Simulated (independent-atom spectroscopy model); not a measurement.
## DyF₃: electron backscattering and penetration

Material: DyF₃, density 7.691 g/cm³ (from a DFT-relaxed cell). Monte Carlo simulation with 6000 electron tracks, free-atom Dirac elastic cross sections and the Joy-Luo stopping power; no straggling, secondaries or channelling.

Beam tilt 45° from the normal.

```tsv
beam (keV)	backscatter coefficient	mean exit energy / beam energy	depth holding 99 % of tracks (nm)	median deposition depth (nm)	radius holding 90 % of exits (nm)
7	0.45	0.75	230	60	130
10	0.45	0.75	380	110	230
30	0.49	0.78	2300	640	1300
```

Run: 1.2 s of CPU time on 1 thread of Intel(R) Xeon(R) Processor @ 2.60GHz (shared host), peak memory 0.87 GiB.
